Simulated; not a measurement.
A distorted cell of ZrS₂ (CdI2 type):

```yaml
crystal:
  lattice:
    - [3.63482, 0.00000, 0.00000]
    - [-1.81741, 3.14785, 0.00000]
    - [0.00000, 0.00000, 5.71966]
  atoms:
    - { symbol: Zr, position: [0.00000, 0.00000, 0.00000] }
    - { symbol: S, position: [0.33333, 0.66667, 0.25534] }
    - { symbol: S, position: [0.53574, 0.23749, 0.63277] }
```

The numbers are results of PBE-D3(BJ) (plane waves to 420 eV, PAW, scalar-relativistic), not measurements. k mesh 8×8×5 (Γ-centred), Fermi-Dirac smearing 0.05 eV. The energy includes the smearing's −TS. Compression counts positive. As the smearing reaches across the gap at some points, energies and forces of such displacements shift with the k mesh and the smearing. ZrS2 is run without spin polarisation. ZrS2 was relaxed with its symmetry unable to fall.

### Question
Predict the force on every atom, in eV/Å.

### Answer
```
atom      Fx      Fy      Fz
----  ------  ------  ------
Zr1    0.415   0.257  -2.787
S2    -0.363  -0.277  -1.214
S3    -0.052   0.021   4.001
```

### Question
Give the stress tensor in GPa and the pressure.

### Answer
```
   -7.0     -1.5     -0.1
   -1.5     -3.9     -0.1
   -0.1     -0.1    -16.0
```
The pressure, a third of the trace, is -9.0 GPa.

### Question
In it atom 3 sits (-0.302, -0.302, -0.640) Å away from its relaxed site. What is its energy relative to the relaxed cell?

### Answer
1575 meV/cell.

(For displaced atoms, the force is minus the slope of the energy, and its curvature is a force constant, which sets phonon frequencies.)
